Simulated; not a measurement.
# zincblende-structured AcSe

The computed numbers are results of PBE, scalar-relativistic (no spin polarisation) in a plane-wave PAW code at 600 eV, 10×10×10 k-mesh, Gaussian smearing of 0.05 eV; PAW files: the program's generated set soft_2.

```yaml
crystal:
  lattice:
    - [0.00000, 3.51287, 3.51287]
    - [3.51287, 0.00000, 3.51287]
    - [3.51287, 3.51287, 0.00000]
  atoms:
    - { symbol: Ac, position: [0.00000, 0.00000, 0.00000] }
    - { symbol: Se, position: [0.25000, 0.25000, 0.25000] }
```

The cell came from substitution into a structure type; whether the compound takes it is for experiment to say.

Question: Which orbitals carry the states at the Fermi level, and how many states are there?

Answer: Within 0.1 eV of it: Ac 6d 69 %, Ac 7s 14 %, Ac 5f 9 % (shares among the projected shells). The density of states at the Fermi level is about 2.1 states/eV per cell, averaged over 0.3 eV.

Density of states (tetrahedra, averaged over 0.5 eV; states/eV per cell of 2 atoms; energy in eV from the Fermi level; projections on Löwdin-orthogonalised atomic orbitals, summed over sites):

| E | total | Ac 6d | Ac 5f | Se 4p | Ac 7s | Se 4s |
| --- | --- | --- | --- | --- | --- | --- |
| -4.60 | 3.0 | 0.5 | 0.1 | 1.9 | 0.4 | 0.0 |
| -4.10 | 4.4 | 0.9 | 0.1 | 3.1 | 0.1 | 0.0 |
| -3.60 | 4.6 | 0.7 | 0.2 | 3.5 | 0.0 | 0.0 |
| -3.10 | 0.0 | 0.0 | 0.0 | 0.0 | 0.0 | 0.0 |
| -2.60 | 0.0 | 0.0 | 0.0 | 0.0 | 0.0 | 0.0 |
| -2.10 | 0.0 | 0.0 | 0.0 | 0.0 | 0.0 | 0.0 |
| -1.60 | 0.0 | 0.0 | 0.0 | 0.0 | 0.0 | 0.0 |
| -1.10 | 0.0 | 0.0 | 0.0 | 0.0 | 0.0 | 0.0 |
| -0.60 | 0.1 | 0.0 | 0.0 | 0.0 | 0.1 | 0.0 |
| -0.10 | 2.4 | 1.7 | 0.2 | 0.1 | 0.2 | 0.0 |
| 0.40 | 1.5 | 0.8 | 0.2 | 0.1 | 0.2 | 0.0 |
| 0.90 | 3.6 | 2.7 | 0.4 | 0.2 | 0.1 | 0.0 |
| 1.40 | 2.2 | 1.7 | 0.3 | 0.1 | 0.0 | 0.0 |
| 1.90 | 2.3 | 1.5 | 0.4 | 0.1 | 0.1 | 0.0 |
| 2.40 | 2.0 | 0.9 | 0.6 | 0.0 | 0.3 | 0.1 |
| 2.90 | 4.2 | 1.8 | 1.6 | 0.1 | 0.3 | 0.1 |
| 3.40 | 6.0 | 1.8 | 3.2 | 0.2 | 0.4 | 0.1 |
| 3.90 | 10.7 | 1.5 | 8.1 | 0.2 | 0.5 | 0.1 |

The calculation's cell holds 37 valence electrons, an odd number. Without magnetic order each band takes two, so one stays part-filled and the crystal must be a metal. A formal count (Ac³⁺, Se²⁻) leaves 1 electron a formula unit beyond the anions' closed shells. It goes into the bands above the anion p states, which fits the metal found.

These numbers lack spin–orbit coupling. Spin polarisation wasn't tried.

Cost: the PBE single point behind this (2 atoms in its input) took 61 s on 2 threads (processor not recorded). The program was a development build.
